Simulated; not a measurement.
## Energy over volume and axial ratio for Mg2Si (antifluorite type, space group Fm-3m)

Mg$_{2}$Si (antifluorite type, space group Fm-3m)

```
CELL_PARAMETERS angstrom
      0.00000     3.16984     3.16984
      3.16984     0.00000     3.16984
      3.16984     3.16984     0.00000
ATOMIC_POSITIONS crystal
  Si 0.00000 0.00000 0.00000
  Mg 0.25000 0.25000 0.25000
  Mg 0.75000 0.75000 0.75000
```

The relaxed cell is deformed in two ways at once: its volume V is scaled, and at that volume it is stretched along z (the c axis of the conventional cell) so that c/a changes. Fractional atomic positions are held.

Method: r2SCAN (plane waves to 500 eV, PAW, scalar-relativistic). k mesh 9×9×9 (Γ-centred), Fermi-Dirac smearing 0.05 eV. The energy includes the smearing's −TS. Stress and pressure are positive under compression. Mg2Si was relaxed with its symmetry unable to fall. The PAW data are the program's earlier set. ΔE is measured from the relaxed starting cell.

ΔE (kJ/mol of atoms), with V/V₀ across and (c/a)/(c/a)₀ down:

```csv
(c/a)/(c/a)₀ \ V/V₀,0.960,0.980,1.000,1.020,1.040
0.920,3.73,3.23,3.05,3.17,3.56
0.960,1.38,0.90,0.74,0.88,1.28
1.000,0.64,0.16,0.00,0.14,0.56
1.040,1.34,0.85,0.69,0.83,1.24
1.080,3.36,2.86,2.69,2.82,3.22
```

σxx (GPa), with V/V₀ across and (c/a)/(c/a)₀ down:

```tsv
(c/a)/(c/a)₀ \ V/V₀	0.960	0.980	1.000	1.020	1.040
0.920	-0.35	-1.61	-2.75	-3.77	-4.69
0.960	1.11	-0.20	-1.39	-2.46	-3.42
1.000	2.58	1.23	0.00	-1.10	-2.10
1.040	4.05	2.66	1.41	0.27	-0.77
1.080	5.52	4.11	2.82	1.65	0.58
```

What the scan shows:

```
Item                                                                                               Result
-----------------------------------------------------  --------------------------------------------------
Shear modulus C′ = (C11 − C12)/2 (fit, atoms clamped)                                              52 GPa
Lowest place on the grid                                V/V₀ = 1.000, (c/a)/(c/a)₀ = 1.000 (0.0 meV/atom)
Highest place on the grid                              V/V₀ = 0.960, (c/a)/(c/a)₀ = 0.920 (38.6 meV/atom)
```

(Under strain, the slope of the energy per volume gives the stress and its curvature an elastic modulus.)
